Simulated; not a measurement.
In PBE in a plane-wave PAW code, TaAs in the tetragonal phase (I4_1md; Ta on 4a, As on 4a) relaxes to a = 3.463 Å, c = 11.735 Å. As has 6 nearest neighbours from 2.62 Å (trigonal prismatic). Its formation energy from the elements is -53 kJ/mol of atoms, with no fitted shifts.

Electronic character: no gap, with almost no states at the Fermi level (zero-gap or semimetallic). PBE with spin–orbit coupling shows a gap of about 0.03 eV on the mesh and path, but this is no true gap: TaAs is a Weyl semimetal, whose bands touch at isolated k-points that such sampling misses.

The bulk modulus is 174 GPa. The highest mode at Γ lies at 251 cm⁻¹. Bader charges are Ta +1.11, As -1.11 e.

Symmetry was held in the PBE relaxation; of distortions, only those at the zone centre were tested. No spin polarisation was allowed. A small band overlap can be real or an error of a semilocal functional. As this level gives no gap, phonon frequencies hold no LO–TO term and depend on the k-mesh and smearing (Fermi–Dirac, 0.1 eV here). The references are the lowest solids computed at this level, not always the standard phases. Spin–orbit coupling is left out wherever it is not named.

Potentials: the later of the program's two PAW sets.
